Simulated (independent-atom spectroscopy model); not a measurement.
# Electron backscattering and penetration of BrF₃

Material: BrF₃, density 3.536 g/cm³ (from a cell in the Crystallography Open Database). Simulated by single-scattering Monte Carlo in a thick homogeneous target (6000 tracks per energy, so values carry statistical noise): Dirac partial-wave elastic cross sections of free atoms and continuous slowing down by the Joy-Luo formula, without straggling or secondary electrons. Tracks are followed down to 3 % of the beam energy or 100 eV, whichever is larger.

Beam tilt 60° from the normal.

```
beam (keV)  backscatter coefficient  mean exit energy / beam energy  depth holding 99 % of tracks (nm)  median deposition depth (nm)  radius holding 90 % of exits (nm)
        10                     0.45                            0.75                                720                           190                                480
        15                     0.45                            0.76                               1400                           380                                960
        30                     0.46                            0.76                               4600                          1300                               3100
```

Run: 1.2 s of CPU time on 1 thread of Intel(R) Xeon(R) Processor @ 2.60GHz (shared host), peak memory 0.87 GiB.
